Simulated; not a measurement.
Values for one crystal, relaxed and computed with an electronic-structure code at the r²SCAN level (PAW); other levels are named.

```yaml
volume_per_atom: 14.94 Å³
electronic_character: metallic (no gap)
Density of states at the Fermi level: 0.69 states/eV per atom (mean over ±0.08 eV)
Bulk modulus (Birch–Murnaghan fit): 240 GPa
Formation energy from the elements (no fitted shifts): -0.43 eV/atom
Gap with spin–orbit coupling: none (metallic)
Pressure derivative B′: 4.1
```

Question: Pick the material that matches.
(A) TiRe, CsCl type
(B) MgAu, CsCl type
(C) FeNi3, Cu3Au type
(D) GdAg, nearly CsCl type

Answer: A, TiRe, CsCl type

Space group Pm-3m (CsCl type). The workflow started from an entry of the Crystallography Open Database (COD). Its standing as an ambient phase is unchecked. The cell was relaxed with r²SCAN under the symmetry of its start; whether a distortion lowers the energy is not shown. No spin polarisation was allowed. The references are the lowest solids computed at this level, not always the standard phases. Spin–orbit coupling is left out wherever it is not named.

Potentials: the later of the program's two PAW sets.
